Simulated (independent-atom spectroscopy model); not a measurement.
# X-ray fluorescence of EuSiPt

Material: EuSiPt, density 9.387 g/cm³ (from a DFT-relaxed cell). Calculated with the Sherman equation for a thick sample under monochromatic light: primary fluorescence only, ideal detector. Only a fixed set of main lines is modelled (Kα, Kβ; from Sc Lℓ, Lη, Lα, Lβ1-4,6,15, Lγ1-3; from Gd Mα and Mβ, which are rough), and Siegbahn partners within 80 eV are merged at their weighted mean. Lines under 1 keV or 0.3 % are left out.

Conditions: 12 keV photons, incidence 45°, take-off 45° from the surface.

```tsv
energy (keV)	assignment	relative intensity	depth (μm)
2.050	Pt Mα1,2	2.2	0.35
2.127	Pt Mβ	0.78	0.37
5.177	Eu Lℓ	0.71	1.2
5.817	Eu Lη	0.34	1.5
5.843	Eu Lα1,2	21.6	1.5
6.438	Eu Lβ4	2.0	1.8
6.457	Eu Lβ1	14.9	1.8
6.571	Eu Lβ3	3.0	1.8
6.844	Eu Lβ2,15	4.6	2.0
7.484	Eu Lγ1	2.5	1.8
7.784	Eu Lγ2,3	1.1	1.7
8.266	Pt Lℓ	4.5	1.8
9.362	Pt Lα2	11.2	2.1
9.443	Pt Lα1	100.0	2.1
10.840	Pt Lβ6	1.6	2.5
11.248	Pt Lβ2,15	25.6	2.7
```

The depth is the 1/e sampling depth of each line in this geometry.

Task: How do the shares of the listed intensity compare with the atomic fractions?

Result: Pt: 74.2 % of the intensity, 33.3 % of the atoms; Eu: 25.8 % of the intensity, 33.3 % of the atoms. Excitation, fluorescence yield and absorption in the matrix differ from line to line. No peak is listed for Si (not excited, outside the range or under the cut).
